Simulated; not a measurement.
Name crystals whose computed values (DFT-PBEsol with PAW potentials) fall in these windows: gap (eV) 0.020 to 0.026; HSE06 gap (eV) 0.97 to 1.3; B₀ by P(V) fit (GPa) 96 to 130.



| crystal | gap (eV) | HSE06 gap (eV) | B₀ by P(V) fit (GPa) |
|---|---|---|---|
| FeTe2, Pnnm (Fe on 2a, Te on 4g) | 0.02 | 1.08 | 110 |
Others may fit too.

Standing as an ambient phase not checked: FeTe2, Pnnm (Fe on 2a, Te on 4g). The cell was relaxed under the symmetry of its start. Rows with no word on spin ran without spin polarisation. Spin–orbit coupling is left out wherever it is not named.

Potentials: the later of the program's two PAW sets.
